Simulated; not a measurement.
# Structure relaxation of ScAl

The calculation used an electronic-structure code, DFT r2SCAN, scalar-relativistic, plane waves, PAW. Cutoff 500 eV, Γ-centred k mesh, Gaussian smearing, no spin polarisation in the final step.

ScAl was placed on the CuAu (L1_0) structure type (P4/mmm, No. 123), with Sc in place of Cu, Al in place of Au, at a guessed volume.

```yaml
crystal:
  lattice:
    - [3.10420, 0.00000, 0.00000]
    - [0.00000, 3.10420, 0.00000]
    - [0.00000, 0.00000, 4.06872]
  atoms:
    - { symbol: Sc, position: [0.50000, 0.50000, 0.50000] }
    - { symbol: Al, position: [0.00000, 0.00000, 0.00000] }
```

Cell and atoms relax at zero pressure; the relaxation can't lower the symmetry of the start.

(1) Describe the relaxed structure.

(2) What are its volume, density and gap?

## Answers

(1) It keeps P4/mmm (No. 123). The result has the CuAu (L1_0) structure. Conventional cell: a = 3.097 Å, c = 4.030 Å. Around Sc lie 8 Al at 2.98 Å and 4 Sc at 3.10 Å; Al is coordinated by 8 Sc at 2.98 Å and 4 Al at 3.10 Å.

Space group P4/mmm (No. 123). a = 3.097 Å, b = 3.097 Å, c = 4.030 Å, α = 90.00°, β = 90.00°, γ = 90.00°
```csv
atom,site,symmetry,x,y,z
Sc,1d,4/mmm,0.5000,0.5000,0.5000
Al,1a,4/mmm,0.0000,0.0000,0.0000
```

(2) The volume per atom is 19.32 Å³. The density is 3.09 g/cm³ and the gap on the 18×18×14 mesh is 0 eV (a metal).

The final run used a 18×18×14 mesh on its 2-atom cell and 0.10 eV smearing. A later test with randomly moved atoms came back to it.

Cost: 4 runs of about 5 core-minutes in all, on Intel Xeon 6975P-C (Granite Rapids) (shared hosts).